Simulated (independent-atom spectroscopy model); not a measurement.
Calculated for a thin film: kinematic factor at the mean atomic weight, Rutherford cross section in the laboratory frame with L'Ecuyer screening, area = atoms × cross section. Energy loss, isotope splitting and nuclear resonances are left out, resolution is ideal, and atoms about as light as the ion give no peak. Conditions: 2 MeV ⁴He ions, scattering angle 150°.

Problem. Which composition gives this spectrum?

```tsv
energy (keV)	relative intensity
1075	2.3
1690	100.0
1738	34.8
```

In this model the signal per atom, relative to the largest, is 0.0655 for the peak at 1075, 0.719 for the peak at 1690, 1.00 for the peak at 1738.

A. YMgPd
B. Y₄MgPd
C. Y₂MgPd
D. Y₂MgPd₂

Solution. B. Assignments: 1075 Mg, 1690 Y, 1738 Pd. Intensity over signal per atom gives Mg 2.3/0.0655 ≈ 35, Y 100.0/0.719 ≈ 140, Pd 34.8/1.00 ≈ 35, in the ratio 1 : 4 : 1.
